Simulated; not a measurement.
An input:

Input:
```yaml
crystal:
  lattice:
    - [6.6126579165, 0.0, 0.0]
    - [1.7416856168, 1.2141661184, -6.513068672]
    - [3.3594894987, 5.8984940739, 0.0]
  atoms:
    - { symbol: Re, position: [0.7489915434, 0.5081775416, 0.3155557848] }
    - { symbol: Re, position: [0.2510084566, 0.4918224584, 0.6844442152] }
    - { symbol: Re, position: [0.1957999651, 0.502836716, 0.2914605702] }
    - { symbol: Re, position: [0.8042000349, 0.497163284, 0.7085394298] }
    - { symbol: Se, position: [0.8671947205, 0.7879181576, 0.3824235535] }
    - { symbol: Se, position: [0.1328052795, 0.2120818424, 0.6175764465] }
    - { symbol: Se, position: [0.3823227427, 0.7550376908, 0.3404575659] }
    - { symbol: Se, position: [0.6176772573, 0.2449623092, 0.6595424341] }
    - { symbol: Se, position: [0.1161006112, 0.2810739472, 0.1091846841] }
    - { symbol: Se, position: [0.8838993888, 0.7189260528, 0.8908153159] }
    - { symbol: Se, position: [0.6179810351, 0.3076245192, 0.1356665244] }
    - { symbol: Se, position: [0.3820189649, 0.6923754808, 0.8643334756] }
kpoints:
  mp_grid: { grid: [5, 5, 5] }
hamiltonian:
  xc: r2scan
  dispersion: d4
  pseudopotentials: { kind: paw }
scf:
  occupations: { method: gaussian, width: 0.01 }
relax:
  f_tol: 0.01
  max_steps: 60
  cell: { stress_tol: 0.008 }
output: { eigenvalues: true }
```

### Question
How many symmetry operations and irreducible k-points will the run report?

### Answer
2 operations, 63 of 125 k-points.

### Question
With a cutoff of 500 eV, how many plane waves at Γ?

### Answer
6439.

It took around 15 core-minutes (rough) on shared server cores.

Space group P-1. The workflow started from a Materials Project entry (that database holds measured and hypothetical structures alike); the Crystallography Open Database files this formula in space group No. 2, but the cells were not matched. Its standing as an ambient phase is unchecked. The r²SCAN+D4 relaxation kept the symmetry of its start; its stability against distortions is not shown here. The run is not spin-polarised. Scalar-relativistic: spin–orbit coupling is off unless named, which matters more the heavier the elements.

Potentials: the later of the program's two PAW sets.

The program is a plane-wave DFT code.
